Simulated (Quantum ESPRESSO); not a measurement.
## Electric field gradients in Rb$_{2}$TeBr$_{6}$ (changed cell)

```
CELL_PARAMETERS angstrom
      0.00000     5.48010     5.31732
      5.48010     0.00000     5.31732
      5.48010     5.48010     0.00000
ATOMIC_POSITIONS crystal
  Rb 0.75000 0.75000 0.75000
  Rb 0.25000 0.25000 0.25000
  Te 0.00000 0.00000 0.00000
  Br 0.75084 0.24916 0.75084
  Br 0.24916 0.75084 0.24916
  Br 0.75084 0.24916 0.24916
  Br 0.24916 0.75084 0.75084
  Br 0.74405 0.74405 0.25595
  Br 0.25595 0.25595 0.74405
```
The cell was made here from a computed Materials Project entry: strained by -2 % along the cube axis and by +1 % across it, atoms relaxed (PBE without dispersion, pw.x of a modified build of Quantum ESPRESSO, symmetry kept). The parent is Rb2TeBr6 in Fm-3m; whether this form has been observed was not checked. Stability against distortions was not tested.

Convention: |Vzz| is the largest principal value, η_Q = (Vxx − Vyy)/Vzz, |C_Q| = |eQVzz/h|. Cores are frozen. Against all-electron runs on small test molecules, this scheme's |Vzz| missed by −5 % on Br. Te had no test against all-electron runs. Spin–orbit coupling is left out, a limit on Te.

Quadrupole moments taken as inputs (sizes, barn, from the tables of PySCF and pymatgen): ⁸⁵Rb 0.276, ⁷⁹Br 0.313.

Problem. What do the calculations give at each independent site (field gradients by the PAW reconstruction of the field gradient on a scalar-relativistic PBE ground state (Quantum ESPRESSO, JTH datasets), 20 Ha, k-mesh 4×4×4 through Γ)?

Solution. 
| site | site symmetry | Vzz (a.u.) | η_Q | ∣C_Q∣ (MHz) |
|---|---|---|---|---|
| Rb (atoms 1, 2) | -4m2 | under 0.02 | – | under 1.3 (⁸⁵Rb) |
| Te (atom 3) | 4/mmm | -0.102 | 0.00 | – |
| Br1 (atoms 4, 5, 6, 7) | m2m | 3.740 | 0.03 | 275 (⁷⁹Br) |
| Br2 (atoms 8, 9) | 4mm | 3.795 | 0.00 | 279 (⁷⁹Br) |
